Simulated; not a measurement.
Problem. FeS in space group P4/nmm (No. 129; Fe on 2a, S on 2c) is relaxed with r²SCAN in a plane-wave PAW code. What lattice parameters of the conventional cell result?

Solution. a = 3.563 Å, c = 5.250 Å.

Problem. Give the free coordinates with the occupied sites.

Solution. In one choice of origin and axes:

| atom | site | symmetry | x | y | z |
|---|---|---|---|---|---|
| Fe | 2a | -4m2 | 0.0000 | 0.0000 | 0.0000 |
| S | 2c | 4mm | 0.5000 | 0.0000 | 0.2289 |

Problem. Is it a metal or does it have a gap at this level?

Solution. No gap at this level.

The workflow started from a Materials Project entry (that database holds measured and hypothetical structures alike); the Crystallography Open Database files this formula in space group No. 129, but the cells were not matched. Its standing as an ambient phase is unchecked. Symmetry was held in the r²SCAN relaxation; its stability against distortions is not shown here. No spin polarisation was allowed. A crystal of weakly bound layers computed without a dispersion correction: the cell and the soft elastic constants depend strongly on that.

Potentials: the later of the program's two PAW sets.
